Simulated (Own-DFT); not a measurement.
# Response to strain: 2H SiC, 32 atoms (C16Si16)

All numbers below are calculated, not measured. They come from Own-DFT, an in-house plane-wave density functional program, since retired, whose code no person has reviewed. Each row is one single-point run on a periodic cell that was not relaxed, without spin or spin-orbit coupling.

Settings of every run: PBE; PseudoDojo norm-conserving scalar-relativistic files; cutoff 42 hartree; 5 x 5 x 3 k mesh centred on Gamma; Fermi-Dirac smearing of 0.1 eV.

Known limits: forces on such cells passed a denser k mesh, each cell not checked; stress not checked against mesh or cutoff.

Unstrained cell vectors in Å: (6.165, 0.000, 0.000); (-3.083, 5.339, 0.000); (0.000, 0.000, 10.068). The unstrained cell has measured lattice constants (interpolated for alloys), not those of this functional. That, the random moves and any unrelaxed bonds set the pressure at no strain. Each run strains this cell uniformly, with the atoms carried along. Every atom was also moved at random, by a Gaussian of width 0.05 Å on each axis. Strain is the symmetric tensor, in per cent. Stress is positive in tension, and the pressure is minus a third of its trace.

| run | e_xx (%) | e_yy (%) | e_zz (%) | e_yz (%) | e_xz (%) | e_xy (%) | s_xx (GPa) | s_yy (GPa) | s_zz (GPa) | s_yz (GPa) | s_xz (GPa) | s_xy (GPa) | P (GPa) | E (meV/atom) |
|---|---|---|---|---|---|---|---|---|---|---|---|---|---|---|
| 1 | 0.37 | -1.38 | -0.06 | 1.46 | -1.74 | -0.33 | -3.67 | -12.69 | -6.52 | 3.88 | -4.51 | -2.15 | 7.63 | 39.0 |
| 2 | -1.91 | 0.31 | 0.77 | 1.62 | -1.45 | -0.60 | -15.91 | -4.86 | -1.90 | 4.72 | -5.25 | -3.40 | 7.56 | 53.7 |
| 3 | -0.02 | -0.06 | 1.87 | -0.06 | 0.38 | -1.80 | -3.31 | -5.07 | 3.92 | -0.28 | 0.10 | -7.32 | 1.49 | 32.5 |
| 4 | 1.72 | 1.99 | -1.02 | 1.54 | 1.30 | 1.37 | 6.25 | 5.88 | -12.79 | 4.25 | 4.20 | 6.42 | 0.22 | 50.6 |
| 5 | -1.79 | -1.67 | -1.08 | -0.54 | -0.99 | -1.23 | -21.99 | -14.64 | -17.75 | -3.03 | -4.41 | -8.85 | 18.13 | 91.3 |
| 6 | -1.27 | 1.15 | -0.28 | -1.19 | -0.83 | -0.76 | -11.90 | 2.34 | -10.56 | -2.51 | -2.53 | -3.08 | 6.71 | 60.5 |
| 7 | -1.66 | -1.98 | 1.60 | 1.98 | -0.24 | -1.31 | -21.96 | -15.64 | 2.35 | 6.99 | 0.12 | -6.47 | 11.75 | 89.3 |
| 8 | -1.37 | -1.39 | 1.62 | -0.65 | -1.27 | -1.68 | -13.75 | -14.47 | 1.29 | -2.16 | -5.59 | -7.76 | 8.97 | 62.4 |
| 9 | -0.60 | -0.23 | 0.32 | 1.71 | -1.74 | -1.76 | -9.98 | -3.83 | -5.96 | 4.62 | -6.26 | -10.16 | 6.59 | 40.9 |
| 10 | 1.99 | -1.33 | -1.88 | 1.93 | -0.61 | 1.37 | 2.58 | -9.61 | -17.75 | 5.64 | -1.79 | 6.84 | 8.26 | 54.9 |
| 11 | -0.89 | 1.15 | 1.48 | -0.22 | 0.74 | 0.43 | -6.68 | 1.64 | 2.71 | -1.18 | 2.83 | 3.65 | 0.78 | 0.0 |
| 12 | -1.70 | -0.11 | 0.96 | 0.13 | 0.58 | 0.37 | -12.82 | -7.18 | -3.18 | -0.23 | 0.32 | 3.88 | 7.73 | 61.5 |
| 13 | 1.25 | 0.90 | 0.77 | 0.48 | 0.51 | 1.04 | 4.65 | 1.95 | -1.68 | 1.33 | 1.47 | 3.47 | -1.64 | 7.5 |
| 14 | 1.25 | -1.81 | 0.92 | 0.63 | -1.88 | -0.11 | 0.77 | -14.59 | 0.39 | 2.70 | -5.17 | -0.79 | 4.48 | 27.2 |
| 15 | 0.25 | -1.50 | 0.42 | -0.04 | 0.78 | -0.52 | -1.77 | -14.65 | -6.49 | -1.85 | 2.16 | -2.96 | 7.64 | 39.7 |
| 16 | 0.44 | 1.79 | -0.15 | 0.56 | -1.63 | 1.03 | -0.76 | 4.61 | -8.97 | 2.16 | -5.76 | 6.48 | 1.71 | 59.4 |
| 17 | -1.40 | -0.30 | -0.67 | 1.55 | -0.84 | 1.98 | -17.07 | -4.97 | -11.14 | 4.86 | -4.89 | 10.50 | 11.06 | 54.1 |
| 18 | 1.27 | 1.50 | -1.30 | -1.89 | -0.74 | 0.78 | ? | ? | ? | ? | ? | ? | ? | ? |

E is the free energy for each atom above the lowest run shown.

## Worked fit

Each stress component was fitted by least squares to a constant and the strains of the runs shown, as fractions, with shears doubled. Shear strains stay in the fit of a normal stress only where such slopes are resolved. The slopes, in GPa:

```
stress,at no strain,per e_xx,per e_yy,per e_zz,scatter
s_xx,-5.5,660 ± 41,157 ± 39,145 ± 50,2.01
s_yy,-4.5,33 ± 28,554 ± 26,-36 ± 33,1.35
s_zz,-7.4,74 ± 26,8 ± 24,656 ± 31,1.27
```

Each shear stress against twice its own strain: yz 155 ± 11, xz 157 ± 14, xy 275 ± 19 GPa. These are stiffnesses along x, y and z of the frame in which the cell vectors are given, which need not be the crystal's axes. The atoms are held to the strained lattice; where symmetry lets them move under strain, relaxing them would lower some slopes. The table should be nearly symmetric about its diagonal, and what it lacks of that shows the noise. A ninth of its sum, 250 ± 9 GPa, estimates the bulk modulus near the mean pressure of these runs, 6.4 GPa, so it lies above the value at zero pressure.

## Withheld run

Question: what normal stresses and pressure should run 18 give?

The fit gives s_xx = 3.4, s_yy = 4.7, s_zz = -14.9 and P = 2.3 GPa. The calculation gave 3.47, 4.88, -16.97 and P = 2.87 GPa.
